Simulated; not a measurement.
Input, command and steps of a relaxation.

```yaml
crystal:
  lattice:
    - [2.9172683695, 0.0, 0.0]
    - [0.0, 2.9172683695, 0.0]
    - [0.0, 0.0, 3.2152021604]
  atoms:
    - { symbol: Ti, position: [0.5, 0.5, 0.5] }
    - { symbol: Re, position: [0.0, 0.0, 0.0] }
basis:
  ecutwfc: 500
kpoints:
  mp_grid: { grid: [16, 16, 16] }
hamiltonian:
  xc: r2scan
scf:
  occupations: { method: gaussian, width: 0.1 }
output:
  forces: true
  stress: true
  eigenvalues: true
relax:
  adjacent_minimum: "off"
  f_tol: 0.008
  max_steps: 40
  cell: { stress_tol: 0.015, fix: [a, b, gamma] }
```

```bash
dft run input.yaml --threads 1 --pin off --max-ram 2560MiB --backend cpu --events-out ev --progress --plain --runs-dir out
```

Theory: DFT r2SCAN, scalar-relativistic, plane waves, PAW.

Of 6 frames 6 are shown, positions in Å and forces in eV/Å; the SCF threshold varies from step to step. Steps run on the plane waves of an earlier cell, with a Pulay correction in the pressure. The basis is chosen afresh for the last frame, the zero of the energies, and at times for earlier ones too; energy and pressure step there, also at an unchanged geometry.

```xyz
2
Lattice="2.9173 0.0000 0.0000 0.0000 2.9173 0.0000 0.0000 0.0000 3.2152" Properties=species:S:1:pos:R:3:forces:R:3 pbc="T T T" step=1 free_energy_over_end_meV_per_atom=13.84 pressure_GPa=26.88
Ti    1.4586    1.4586    1.6076    0.0000    0.0000    0.0000
Re    0.0000    0.0000    0.0000    0.0000    0.0000    0.0000
2
Lattice="2.9173 0.0000 0.0000 0.0000 2.9173 0.0000 0.0000 0.0000 3.3640" Properties=species:S:1:pos:R:3:forces:R:3 pbc="T T T" step=2 free_energy_over_end_meV_per_atom=4.28 pressure_GPa=13.94
Ti    1.4586    1.4586    1.6820    0.0000    0.0000    0.0000
Re    0.0000    0.0000    0.0000    0.0000    0.0000    0.0000
2
Lattice="2.9173 0.0000 0.0000 0.0000 2.9173 0.0000 0.0000 0.0000 3.3148" Properties=species:S:1:pos:R:3:forces:R:3 pbc="T T T" step=3 free_energy_over_end_meV_per_atom=0.21 pressure_GPa=17.88
Ti    1.4586    1.4586    1.6574    0.0000    0.0000    0.0000
Re    0.0000    0.0000    0.0000    0.0000    0.0000    0.0000
2
Lattice="2.9173 0.0000 0.0000 0.0000 2.9173 0.0000 0.0000 0.0000 3.3101" Properties=species:S:1:pos:R:3:forces:R:3 pbc="T T T" step=4 free_energy_over_end_meV_per_atom=0.17 pressure_GPa=18.28
Ti    1.4586    1.4586    1.6551    0.0000    0.0000    0.0000
Re    0.0000    0.0000    0.0000    0.0000    0.0000    0.0000
2
Lattice="2.9173 0.0000 0.0000 0.0000 2.9173 0.0000 0.0000 0.0000 3.3104" Properties=species:S:1:pos:R:3:forces:R:3 pbc="T T T" step=5 free_energy_over_end_meV_per_atom=0.17 pressure_GPa=18.26
Ti    1.4586    1.4586    1.6552    0.0000    0.0000    0.0000
Re    0.0000    0.0000    0.0000    0.0000    0.0000    0.0000
2
Lattice="2.9173 0.0000 0.0000 0.0000 2.9173 0.0000 0.0000 0.0000 3.3104" Properties=species:S:1:pos:R:3:forces:R:3 pbc="T T T" step=6 free_energy_over_end_meV_per_atom=0.00 pressure_GPa=18.27
Ti    1.4586    1.4586    1.6552    0.0000    0.0000    0.0000
Re    0.0000    0.0000    0.0000    0.0000    0.0000    0.0000
```

It took 2.7 min on 1 thread of Arm Neoverse V1, on a shared host, peak memory 0.57 GiB.

Spin–orbit coupling is left out, which can shift energies with elements as heavy as these.